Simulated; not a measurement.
### Question
Each is relaxed and computed with plane-wave PAW r²SCAN. Which is the only metal?
(A) AlN, NiAs type
(B) HfC, NiAs type
(C) NaCl, NiAs type
(D) Lu2CCl2, R-3m (Lu on 6c, C on 3b, Cl on 6c)

### Answer
B, HfC, NiAs type. HfC: metal; AlN: gap 5.69 eV (indirect); Lu2CCl2: gap 1.22 eV (indirect); NaCl: gap 5.24 eV (direct). Built on a structure type that need not be the filed one of that space group: AlN, NiAs type. Not the usual ambient phase: HfC, NiAs type; AlN, NiAs type; NaCl, NiAs type. Standing as an ambient phase not checked: Lu2CCl2, R-3m (Lu on 6c, C on 3b, Cl on 6c). Weakly bound layers, chains or molecules computed without a dispersion correction, so cells and soft constants are ill determined: Lu2CCl2, R-3m (Lu on 6c, C on 3b, Cl on 6c). All cells were relaxed under the symmetry of their starts (and spin orders); stability against distortions was not tested throughout. Rows with no word on spin ran without spin polarisation. Spin–orbit coupling is left out wherever it is not named.

Potentials: the later of the program's two PAW sets.
